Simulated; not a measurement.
The start is a generated cell, Si built in the beta-Sn structure type. The cell and all atomic positions are relaxed at zero pressure with PBE (plane waves to 420 eV, PAW, scalar-relativistic). The first steps use a coarse 10×10×10 k-mesh.

Input geometry:
```
CELL_PARAMETERS angstrom
     -2.40740     2.40740     1.31350
      2.40740    -2.40740     1.31350
      2.40740     2.40740    -1.31350
ATOMIC_POSITIONS crystal
  Si 0.75000 0.25000 0.50000
  Si 0.00000 0.00000 0.00000
```

Q: How much energy is released per atom?

A: 0.01 eV/atom.

Q: How does the volume per atom move from start to end?

A: +0.8 %, from 15.22 to 15.35 Å³/atom.

Q: How do the shortest distances between atoms change?

A: The closest pairs of elements (up to four, under 3.6 Å), start → end: Si–Si 2.50 → 2.49 Å.

Q: What does it relax into? Give the structure.

A: 
```cif
data_Si4
_chemical_formula_sum 'Si4'
_space_group_name_H-M_alt 'I41/amd :1'
_space_group_IT_number 141
_space_group_name_Hall 'I 4bw 2bw -1bw'
_cell_length_a 4.81026
_cell_length_b 4.81026
_cell_length_c 2.65395
_cell_angle_alpha 90.000
_cell_angle_beta 90.000
_cell_angle_gamma 90.000
loop_
_atom_site_label
_atom_site_type_symbol
_atom_site_symmetry_multiplicity
_atom_site_Wyckoff_symbol
_atom_site_fract_x
_atom_site_fract_y
_atom_site_fract_z
_atom_site_occupancy
Si1 Si 4 a 0.00000 0.00000 0.00000 1
```
(The calculation used a cell of 2 atoms; values per cell refer to that cell.)

The space group stays I4₁/amd (No. 141) (the run could not lower it); the end is AFLOW prototype A_tI4_141_a (A5, as in Sn), with 2 atoms in the primitive cell. Final values are on a 20×20×20 k-mesh of the relaxed cell. No spin polarisation in the result.

The run could not lose the symmetry of its start.

All atoms sit on sites fixed by symmetry, so only the cell could relax.

The relaxed structure has the type that Si is known to take under pressure; here it was relaxed at zero pressure, from a generated start.
